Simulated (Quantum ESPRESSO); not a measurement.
Field gradients of BaClF from the PAW reconstruction of the field gradient on a scalar-relativistic PBE ground state (a modified build of Quantum ESPRESSO, JTH datasets). The input of pw.x:

```
&CONTROL
  calculation = 'scf'
  prefix = 'x'
  pseudo_dir = './pseudo'
  outdir = './out'
  tprnfor = .true.
/
&SYSTEM
  ibrav = 0
  nat = 6
  ntyp = 3
  ecutwfc = 50
  ecutrho = 200
  occupations = 'fixed'
  nbnd = 28
/
&ELECTRONS
  conv_thr = 1e-11
/
ATOMIC_SPECIES
Ba 137.327 Ba.GGA_PBE-JTH.UPF
Cl 35.450 Cl.GGA_PBE-JTH.UPF
F 18.998 F.GGA_PBE-JTH.UPF
CELL_PARAMETERS angstrom
    4.418310000000     0.000000000000     0.000000000000
    0.000000000000     4.418310000000     0.000000000000
    0.000000000000     0.000000000000     7.280970000000
ATOMIC_POSITIONS crystal
Ba     0.000000000000     0.500000000000     0.795000000000
Ba     0.500000000000     0.000000000000     0.205000000000
Cl     0.500000000000     0.000000000000     0.648640000000
Cl     0.000000000000     0.500000000000     0.351360000000
F      0.000000000000     0.000000000000    -0.000000000000
F      0.500000000000     0.500000000000    -0.000000000000
K_POINTS automatic
5 5 3 0 0 0
```
The geometry is a computed Materials Project entry, not a measured one. It is BaClF in P4/nmm; whether this form has been observed was not checked. Stability against distortions was not tested.

Vzz is the sum of three terms, each taken along its main axis: the smooth valence density, the ions (nucleus and frozen core) with the augmentation charges of all other spheres, and the all-electron minus smooth density in the atom's own sphere. The split hangs on the datasets.  Cores are frozen. Against all-electron runs on small test molecules, this scheme's |Vzz| missed by −3 to −9 % on Cl, −6 to +4 % (−29 % in KF) on F. Ba had no test against all-electron runs. Spin–orbit coupling is left out, a limit on Ba.

```json
[
 {"site": "Ba (atoms 1, 2)", "smooth valence density": "0.032", "ions and other spheres": "-0.032", "own sphere": "[?]", "Vzz (a.u.)": "[?]"},
 {"site": "Cl (atoms 3, 4)", "smooth valence density": "-0.069", "ions and other spheres": "0.060", "own sphere": "[?]", "Vzz (a.u.)": "[?]"},
 {"site": "F (atoms 5, 6)", "smooth valence density": "0.113", "ions and other spheres": "-0.110", "own sphere": "[?]", "Vzz (a.u.)": "[?]"}
]
```

**Question.** What belongs in the gaps?

**Answer.** 
- Ba (atoms 1, 2), own sphere: 0.031
- Ba (atoms 1, 2), Vzz (a.u.): 0.031
- Cl (atoms 3, 4), own sphere: -0.119
- Cl (atoms 3, 4), Vzz (a.u.): -0.129
- F (atoms 5, 6), own sphere: 0.018
- F (atoms 5, 6), Vzz (a.u.): 0.022
